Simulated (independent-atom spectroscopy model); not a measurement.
# X-ray reflectivity of PbS / GaAs

Model calculation of the specular X-ray reflectivity by Parratt recursion with Névot-Croce roughness and Henke factors; no beam divergence or background; θ is the grazing angle of incidence, not 2θ. Photon energy 8047.8 eV; layers from the top.

| layer | density (g/cm³) | thickness (nm) | roughness of its top (nm) |
| --- | --- | --- | --- |
| PbS | 7.31 | 1.67 | 0.56 |
| GaAs | 5.32 | substrate | 0.56 |

(θ (°), log₁₀ R): (0.100, -0.02), (0.150, -0.03), (0.200, -0.05), (0.250, -0.07), (0.300, -0.15), (0.350, -0.91), (0.400, -1.31), (0.450, -1.60), (0.500, -1.82), (0.550, -2.01), (0.600, -2.18), (0.650, -2.33), (0.700, -2.46), (0.750, -2.59), (0.800, -2.71), (0.850, -2.82), (0.900, -2.93), (0.950, -3.03), (1.000, -3.14), (1.050, -3.24), (1.100, -3.34), (1.150, -3.44), (1.200, -3.53), (1.250, -3.63), (1.300, -3.73), (1.350, -3.83), (1.400, -3.93), (1.450, -4.03), (1.500, -4.13), (1.550, -4.24), (1.600, -4.34), (1.650, -4.45), (1.700, -4.55), (1.750, -4.66), (1.800, -4.77), (1.850, -4.89), (1.900, -5.00), (1.950, -5.12), (2.000, -5.24), (2.050, -5.36)

The reflectivity stays below one half from 0.35° on. Away from its ends the grid shows no minima deeper than 0.02 in log₁₀ R, and log₁₀ R is -5.4 at 2.05°.
